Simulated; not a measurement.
**Question.** Each is relaxed and computed with an electronic-structure code at the LDA level (PAW). Which is the only metal?
A. HfSi2, MoSi2 or CaC2 type
B. SiO2, P3_121 (O on 6c, Si on 3a)
C. Hf3N2O3, Cm (Pearson symbol mS32)
D. HfO2, P4_2/nmc (Hf on 2a, O on 4d)

**Answer.** A, HfSi2, MoSi2 or CaC2 type. HfSi2: metal; Hf3N2O3: gap 3.02 eV (indirect); HfO2: gap 4.48 eV (indirect); SiO2: gap 5.83 eV (indirect). Constructed cells (a structure type filled with these elements, in neither database checked): HfSi2, MoSi2 or CaC2 type. Not the usual ambient phase: HfO2, P4_2/nmc (Hf on 2a, O on 4d). Standing as an ambient phase not checked: Hf3N2O3, Cm (Pearson symbol mS32). Perhaps ordered models of mixed-site phases: Hf3N2O3, Cm (Pearson symbol mS32). All cells were relaxed under the symmetry of their starts (and spin orders); stability against distortions was not tested throughout. Rows with no word on spin ran without spin polarisation. Spin–orbit coupling is left out wherever it is not named.

Potentials: the later of the program's two PAW sets.
